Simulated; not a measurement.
Input file for the program:

Input:
```yaml
crystal:
  lattice:
    - [0.0, 2.845342713, 2.845342713]
    - [2.845342713, 0.0, 2.845342713]
    - [2.845342713, 2.845342713, 0.0]
  atoms:
    - { symbol: Al, position: [0.25, 0.25, 0.25] }
    - { symbol: Al, position: [0.75, 0.75, 0.75] }
    - { symbol: O, position: [0.0, 0.0, 0.0] }
kpoints:
  mp_grid: { grid: [12, 12, 12] }
basis: { xc_grid: 2 }
hamiltonian:
  xc: pbe
  pseudopotentials: { paw: { folder: ./paw }, kind: paw }
scf:
  occupations: { method: gaussian, width: 0.05 }
relax:
  f_tol: 0.01
  max_steps: 60
  cell: { stress_tol: 0.015 }
output: { eigenvalues: true }
```

Output (shortened):

```
Pseudopotential: Al, paw, valence charge 3
Pseudopotential: O, paw, valence charge 6
Functional definition: PBE
Crystal: 3 atoms, lattice volume = 46.072 Å³
Basis set: ecut = 420 eV, 893 PW (Γ), exchange–correlation on 54×54×54 points (8 copies of the dense FFT grid, shifted against one another)
Bands: 10, of which v1, the nominal top of the filled ones, is band 6 counted from 1 (5 counted from 0)
Symmetry: 48 space group operations
Space group: Fm-3m (ITA 225), of the structure as read, at distance tolerance 3.6e-5 Å
k-points: 72 of 1728
SCF iter   1: F=—  HF=-1639.711214 eV  |F-HF|=—  |Δ(HF+E_count)|=         —  Δρ=3.77e-2  dr2=5.34e-1  ethr=3.10e-3  ⟨swp⟩=5.2  Hψ=4671  notcnv=0
preconditioner: auto → none
SCF iter   2: F=—  HF=-1639.649141 eV  |F-HF|=—  |Δ(HF+E_count)|=   6.21e-2  Δρ=1.22e-2  dr2=5.72e-2  ethr=3.10e-3  ⟨swp⟩=1.9  Hψ=1493  notcnv=0
SCF iter   3: F=—  HF=-1639.645681 eV  |F-HF|=—  |Δ(HF+E_count)|=   3.46e-3  Δρ=1.25e-3  dr2=3.20e-4  ethr=4.77e-4  ⟨swp⟩=2.7  Hψ=1224  notcnv=0  defer=6
SCF iter   4: F=—  HF=-1639.645921 eV  |F-HF|=—  |Δ(HF+E_count)|=   2.39e-4  Δρ=1.08e-4  dr2=8.88e-6  ethr=2.66e-6  ⟨swp⟩=2.1  Hψ=1122  notcnv=0  defer=6
SCF iter   5: F=—  HF=-1639.645932 eV  |F-HF|=—  |Δ(HF+E_count)|=   1.12e-5  Δρ=1.96e-5  dr2=2.14e-7  ethr=7.40e-8  ⟨swp⟩=1.1  Hψ=739  notcnv=0  defer=6
SCF iter   6: F=-1639.645932 eV  HF=-1639.645932 eV  |F-HF|=2.77e-10  |Δ(HF+E_count)|=   1.45e-9  Δρ=2.10e-6  dr2=9.63e-10  ethr=8.33e-10  ⟨swp⟩=4.3  Hψ=2323  notcnv=0
SCF 1 converged in 6 iterations: F = -1639.645932 eV  dr2 = 9.63e-10
relax step   1: F+E_penalty+E_count = -1639.64593188 eV  Δ(F+E_penalty+E_count) = +0.000e0 eV  max|allowed force component| = 1.595e-17 eV/Å  Δτ_max = 0.0000 Å  P = +0.078 GPa  Ω = 46.072 Å³  (6 SCF iters, dr2 threshold 1.00e-7 eV, accepted)
Crystal: 3 atoms, lattice volume = 46.116 Å³
iter 1 solved again at ethr=1.06e-8 eV; its pass at ethr=3.10e-3 eV (dr2=1.27e-6 eV) is discarded
SCF iter   1: F=—  HF=-1639.645885 eV  |F-HF|=—  |Δ(HF+E_count)|=         —  Δρ=3.79e-5  dr2=1.35e-6  ethr=1.06e-8  ⟨swp⟩=2.9  Hψ=5171  notcnv=0
preconditioner: auto → none
SCF iter   2: F=—  HF=-1639.645896 eV  |F-HF|=—  |Δ(HF+E_count)|=   1.19e-5  Δρ=1.53e-5  dr2=2.08e-7  ethr=1.06e-8  ⟨swp⟩=1.0  Hψ=720  notcnv=0
iter 3 did not close the SCF: its close was put off for the readings that it lacked (scf_convergence_deferred on its scf_iter line)
SCF iter   3: F=-1639.645896 eV  HF=-1639.645896 eV  |F-HF|=1.22e-10  |Δ(HF+E_count)|=   7.89e-8  Δρ=9.50e-7  dr2=3.79e-10  ethr=1.73e-9  ⟨swp⟩=1.3  Hψ=758  notcnv=0
iter 4 did not close the SCF: its close was put off for the readings that it lacked (scf_convergence_deferred on its scf_iter line)
SCF iter   4: F=-1639.645896 eV  HF=-1639.645896 eV  |F-HF|=6.82e-13  |Δ(HF+E_count)|=  1.21e-10  Δρ=5.96e-8  dr2=1.07e-12  ethr=3.16e-12  ⟨swp⟩=2.1  Hψ=1099  notcnv=0
iter 5 did not close the SCF: its close was put off for the readings that it lacked (scf_convergence_deferred on its scf_iter line)
SCF iter   5: F=-1639.645896 eV  HF=-1639.645896 eV  |F-HF|=2.27e-13  |Δ(HF+E_count)|=  4.55e-13  Δρ=1.37e-8  dr2=4.12e-14  ethr=1.00e-12  ⟨swp⟩=1.0  Hψ=720  notcnv=0
iter 6 did not close the SCF: its close was put off for the readings that it lacked (scf_convergence_deferred on its scf_iter line)
SCF iter   6: F=-1639.645896 eV  HF=-1639.645896 eV  |F-HF|=9.09e-13  |Δ(HF+E_count)|=  2.27e-13  Δρ=2.18e-9  dr2=9.60e-16  ethr=1.00e-12  ⟨swp⟩=1.0  Hψ=720  notcnv=0
SCF iter   7: F=-1639.645896 eV  HF=-1639.645896 eV  |F-HF|=2.27e-13  |Δ(HF+E_count)|=  2.27e-13  Δρ=1.97e-10  dr2=1.35e-17  ethr=1.00e-12  ⟨swp⟩=1.0  Hψ=1728  notcnv=0
SCF 2 converged in 7 iterations: F = -1639.645896 eV  dr2 = 1.35e-17
relax step   2: F+E_penalty+E_count = -1639.64589637 eV  Δ(F+E_penalty+E_count) = +3.551e-5 eV  max|allowed force component| = 4.318e-17 eV/Å  Δτ_max = 0.0000 Å  P = +0.018 GPa  Ω = 46.116 Å³  energy of the carried Pulay correction = -4.870e-5 eV  (7 SCF …
Crystal: 3 atoms, lattice volume = 46.129 Å³
iter 1 solved again at ethr=8.85e-10 eV; its pass at ethr=3.10e-3 eV (dr2=1.06e-7 eV) is discarded
SCF iter   1: F=—  HF=-1639.645871 eV  |F-HF|=—  |Δ(HF+E_count)|=         —  Δρ=1.09e-5  dr2=1.13e-7  ethr=8.85e-10  ⟨swp⟩=2.9  Hψ=5161  notcnv=0
preconditioner: auto → none
SCF iter   2: F=—  HF=-1639.645883 eV  |F-HF|=—  |Δ(HF+E_count)|=   1.23e-5  Δρ=4.47e-6  dr2=1.79e-8  ethr=8.85e-10  ⟨swp⟩=1.5  Hψ=922  notcnv=0
iter 3 did not close the SCF: its close was put off for the readings that it lacked (scf_convergence_deferred on its scf_iter line)
SCF iter   3: F=-1639.645883 eV  HF=-1639.645883 eV  |F-HF|=1.23e-11  |Δ(HF+E_count)|=   6.56e-9  Δρ=2.82e-7  dr2=3.48e-11  ethr=1.49e-10  ⟨swp⟩=1.5  Hψ=868  notcnv=0
iter 4 did not close the SCF: its close was put off for the readings that it lacked (scf_convergence_deferred on its scf_iter line)
SCF iter   4: F=-1639.645883 eV  HF=-1639.645883 eV  |F-HF|=2.27e-13  |Δ(HF+E_count)|=  9.09e-13  Δρ=3.85e-8  dr2=3.86e-13  ethr=1.00e-12  ⟨swp⟩=1.8  Hψ=915  notcnv=0
iter 5 did not close the SCF: its close was put off for the readings that it lacked (scf_convergence_deferred on its scf_iter line)
SCF iter   5: F=-1639.645883 eV  HF=-1639.645883 eV  |F-HF|=4.55e-13  |Δ(HF+E_count)|=    0.00e0  Δρ=9.32e-9  dr2=9.66e-15  ethr=1.00e-12  ⟨swp⟩=1.0  Hψ=720  notcnv=0
iter 6 did not close the SCF: its close was put off for the readings that it lacked (scf_convergence_deferred on its scf_iter line)
SCF iter   6: F=-1639.645883 eV  HF=-1639.645883 eV  |F-HF|=0.00e0  |Δ(HF+E_count)|=    0.00e0  Δρ=1.28e-9  dr2=5.40e-16  ethr=1.00e-12  ⟨swp⟩=1.0  Hψ=720  notcnv=0
SCF iter   7: F=-1639.645883 eV  HF=-1639.645883 eV  |F-HF|=0.00e0  |Δ(HF+E_count)|=  2.27e-13  Δρ=9.33e-11  dr2=2.76e-18  ethr=1.00e-12  ⟨swp⟩=1.0  Hψ=1728  notcnv=0
SCF 3 converged in 7 iterations: F = -1639.645883 eV  dr2 = 2.76e-18
relax step   3: F+E_penalty+E_count = -1639.64588286 eV  Δ(F+E_penalty+E_count) = +1.351e-5 eV  max|allowed force component| = 5.002e-17 eV/Å  Δτ_max = 0.0000 Å  P = +0.000 GPa  Ω = 46.129 Å³  energy of the carried Pulay correction = -6.292e-5 eV  (7 SCF …
Crystal: 3 atoms, lattice volume = 46.129 Å³
iter 1 solved again at ethr=7.84e-7 eV; its pass at ethr=3.10e-3 eV (dr2=9.40e-5 eV) is discarded
SCF iter   1: F=—  HF=-1639.645921 eV  |F-HF|=—  |Δ(HF+E_count)|=         —  Δρ=4.65e-6  dr2=2.42e-9  ethr=7.84e-7  ⟨swp⟩=2.1  Hψ=6502  notcnv=0
preconditioner: auto → none
SCF iter   2: F=—  HF=-1639.645934 eV  |F-HF|=—  |Δ(HF+E_count)|=   1.21e-5  Δρ=1.91e-6  dr2=3.92e-10  ethr=2.02e-11  ⟨swp⟩=2.9  Hψ=1347  notcnv=0
SCF iter   3: F=—  HF=-1639.645934 eV  |F-HF|=—  |Δ(HF+E_count)|=  4.64e-10  Δρ=9.31e-7  dr2=7.50e-11  ethr=3.27e-12  ⟨swp⟩=1.0  Hψ=720  notcnv=0
iter 4 did not close the SCF: its close was put off for the readings that it lacked (scf_convergence_deferred on its scf_iter line)
SCF iter   4: F=-1639.645934 eV  HF=-1639.645934 eV  |F-HF|=4.55e-13  |Δ(HF+E_count)|=  1.67e-10  Δρ=4.73e-8  dr2=1.02e-12  ethr=1.00e-12  ⟨swp⟩=2.0  Hψ=1147  notcnv=0
iter 5 did not close the SCF: its close was put off for the readings that it lacked (scf_convergence_deferred on its scf_iter line)
SCF iter   5: F=-1639.645934 eV  HF=-1639.645934 eV  |F-HF|=4.55e-13  |Δ(HF+E_count)|=  4.55e-13  Δρ=1.27e-8  dr2=7.09e-14  ethr=1.00e-12  ⟨swp⟩=1.0  Hψ=720  notcnv=0
iter 6 did not close the SCF: its close was put off for the readings that it lacked (scf_convergence_deferred on its scf_iter line)
SCF iter   6: F=-1639.645934 eV  HF=-1639.645934 eV  |F-HF|=0.00e0  |Δ(HF+E_count)|=    0.00e0  Δρ=3.45e-9  dr2=5.24e-15  ethr=1.00e-12  ⟨swp⟩=1.0  Hψ=720  notcnv=0
iter 7 did not close the SCF: its close was put off for the readings that it lacked (scf_convergence_deferred on its scf_iter line)
SCF iter   7: F=-1639.645934 eV  HF=-1639.645934 eV  |F-HF|=4.55e-13  |Δ(HF+E_count)|=  4.55e-13  Δρ=1.16e-10  dr2=6.15e-18  ethr=1.00e-12  ⟨swp⟩=1.0  Hψ=720  notcnv=0
SCF iter   8: F=-1639.645934 eV  HF=-1639.645934 eV  |F-HF|=0.00e0  |Δ(HF+E_count)|=    0.00e0  Δρ=9.76e-11  dr2=3.47e-18  ethr=1.00e-12  ⟨swp⟩=1.0  Hψ=1730  notcnv=0
SCF 4 converged in 8 iterations: F = -1639.645934 eV  dr2 = 3.47e-18
relax step   4: F+E_penalty+E_count = -1639.64593350 eV  Δ(F+E_penalty+E_count) = -5.064e-5 eV  max|allowed force component| = 4.930e-17 eV/Å  Δτ_max = 0.0000 Å  P = +0.003 GPa  Ω = 46.129 Å³  stress off target by 2.53e-3 GPa  SCF on the basis re-selected at …
basis re-selected at this cell: Δ(F+E_penalty+E_count) = -5.064e-5 eV, ΔP = +0.002 GPa vs the last step
the relaxation is at rest under the 48 symmetry operations that the run kept from its start: a minimum is not shown …
SCF converged after 8 iterations
Stability not checked: this state was not tested for a lower state beside it, because too few of the mixer's solves of this state at the end of the SCF gave a …
Free energy (F): -1639.645934 eV
Harris-Foulkes:  -1639.645934 eV  (|F-HF|=0.00e0)
Internal energy: -1639.643682 eV  (E = F + TS)
E sigma→0 (E₀):  -1639.644808 eV
Entropy (-TS):   -0.002251 eV (-0.750 meV/atom)
Fermi energy:    6.719759 eV
--- Per-component energies (eV) ---
  E_band       = 1.034094
  E_kinetic    = 207.268083
  E_local      = -444.748339  (includes V_loc(G=0)·N_el)
  E_nonlocal   = 72.713121
  E_hartree    = 180.141183
  E_xc         = -144.517238
  E_vxc        = -146.397296  (∫ρ·V_xc dr)
  E_paw        = -1099.562435  (= ΣΔE_a)
  E_vpaw       = -48.084555  (= ΣTr[D̂ρ^β])
  E_aug_tail   = 0.000714  (compensation charges beyond the density's cutoff)
  E_ewald      = -410.938771
  E_smearing   = -0.002251  (= −TS)
  E_closure    = 0.000000  (closes the sum)
  Σ components = -1639.645934   (vs F -1639.645934, Δ=0.00e0)
  [band-id]    e_kinetic+e_local+e_nonlocal+2·e_hartree+e_vxc+e_vpaw+e_augmentation_tail = 1.034094   (vs E_band 1.034094, Δ=-4.09e-8)
--- Forces (eV/Å), atoms counted from 1 ---
  atom   1  Al     0.00000000     0.00000000     0.00000000
  atom   2  Al     0.00000000     0.00000000     0.00000000
  atom   3  O      0.00000000     0.00000000     0.00000000
  max |Σ_I F_I| component: 3.70e-17 eV/Å
--- Stress (GPa, compression-positive) ---
        0.002530       0.000000       0.000000
        0.000000       0.002530       0.000000
        0.000000       0.000000       0.002530
  P = ⅓ Tr σ = 0.0025 GPa (0.025 kbar)
--- Band table (eV; the first three rows and the last of 72) ---
  k-point 0: bands = ["-12.1871", "-0.2502", "2.3408", "2.3408", "2.3408", "8.4091", "8.4091", "8.4091", "11.1834", "13.1691"]
  k-point 1: bands = ["-12.1714", "-0.3420", "2.3145", "2.3145", "2.4376", "7.9882", "8.4741", "8.4741", "11.6569", "12.3733"]
  k-point 2: bands = ["-12.1280", "-0.5597", "2.2462", "2.2462", "2.6408", "7.2979", "8.6211", "8.6211", "11.6921", "11.6921"]
  k-point 71: bands = ["-11.8676", "-0.0846", "-0.0846", "0.9353", "6.0949", "6.5959", "6.5959", "6.6314", "11.2446", "11.2446"]
--- Relaxed structure (3 steps of the walk, 3 accepted, 1 SCFs on fresh bases) ---
  F+E_penalty+E_count = -1639.64593350 eV   max|allowed force component| = 4.930e-17 eV/Å   (the final SCF, on the basis selected at the relaxed cell)
  cell:  # Å, volume = 46.1288 Å³
    - [0.0, 2.846518664419094, 2.846518664419094]
    - [2.846518664419094, 0.0, 2.846518664419094]
    - [2.846518664419094, 2.846518664419094, 0.0]
  atoms:
    - { symbol: Al, position: [0.25, 0.25, 0.25] }
    - { symbol: Al, position: [0.7499999999999999, 0.7499999999999999, 0.7499999999999999] }
    - { symbol: O, position: [0.0, 0.0, 0.0] }
```

Cost: around 15 core-seconds (rough) on shared cores.

The crystal is hypothetical: Al₂O set on the antifluorite structure, not a known ambient phase of aluminium oxide. The PBE relaxation kept the symmetry of its start; its stability against distortions is not shown here.

Potentials: the earlier of the program's two PAW sets.

The program is a plane-wave DFT code.
